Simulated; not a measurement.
A geometry of TiCo away from equilibrium: step 6 of the relaxation of a generated trial cell of TiCo in the AFLOW prototype AB_tP4_131_c_e (B17, as in PtS). All values below come from PBEsol (plane waves to 420 eV, PAW, scalar-relativistic). Γ-centred k-mesh 9×9×8 on the run's cell (coarser than for final values), Fermi–Dirac smearing 0.05 eV.

```
CELL_PARAMETERS angstrom
      3.86167     0.00000     0.00000
      0.00000     3.86167     0.00000
      0.00000     0.00000     4.69444
ATOMIC_POSITIONS crystal
  Ti 0.00000 0.50000 0.00000
  Ti 0.50000 0.00000 0.50000
  Co 0.00000 0.00000 0.25000
  Co 0.00000 0.00000 0.75000
```
Spin-polarised start, with parallel moments on Co.

Q: Which atoms carry the largest force, and which way does it point?

A: No atom: all forces are below 0.005 eV/Å; only the cell is out of equilibrium.

Q: What is the pressure?

A: +3.6 GPa, compression positive.

Q: How far above the relaxed end point is this geometry?

A: 0.01 eV/atom; the path ends in P4₂/mmc (No. 131) (AFLOW prototype AB_tP4_131_c_e (B17, as in PtS)).

No spin polarisation in the result: the starting moments vanished. A magnetic state may lie lower.

The run could not lose the symmetry of its start: the end is stationary, and may be a saddle point rather than a minimum.

All atoms sit on sites fixed by symmetry, so only the cell could relax.

The end of the path is a generated cell of TiCo: the first start was made by placing the elements on the sites of a structure type, and the end was not matched to a known phase here, so it may be hypothetical. Known forms of TiCo include space group No. 221.
